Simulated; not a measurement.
Question: Each is relaxed and computed with DFT-r²SCAN with PAW potentials. Which is the only one with a gap?
A. Cu2SiTe3, Cc (Pearson symbol mS24)
B. La2CuSi3, P-6m2 (Pearson symbol hP6)
C. LaAl2Si2, P-3m1 (La on 1a, Al on 2d, Si on 2d)
D. Hf3Cu4Si2, P-62m (Hf on 3g, Si on 2c, Cu on 3f, Cu on 1b)

Answer: A, Cu2SiTe3, Cc (Pearson symbol mS24). Cu2SiTe3: gap 0.40 eV (indirect); La2CuSi3: metal; Hf3Cu4Si2: metal; LaAl2Si2: metal. Standing as an ambient phase not checked: Cu2SiTe3, Cc (Pearson symbol mS24); La2CuSi3, P-6m2 (Pearson symbol hP6); Hf3Cu4Si2, P-62m (Hf on 3g, Si on 2c, Cu on 3f, Cu on 1b); LaAl2Si2, P-3m1 (La on 1a, Al on 2d, Si on 2d). Perhaps ordered models of mixed-site phases: Cu2SiTe3, Cc (Pearson symbol mS24); La2CuSi3, P-6m2 (Pearson symbol hP6). All cells were relaxed under the symmetry of their starts (and spin orders); stability against distortions was not tested throughout. Rows with no word on spin ran without spin polarisation. Spin–orbit coupling is left out wherever it is not named.

Potentials: the earlier of the program's two PAW sets. The files were generated under PBE; for other functionals the program regenerates the frozen cores, and for LDA and PBEsol the local potential too.
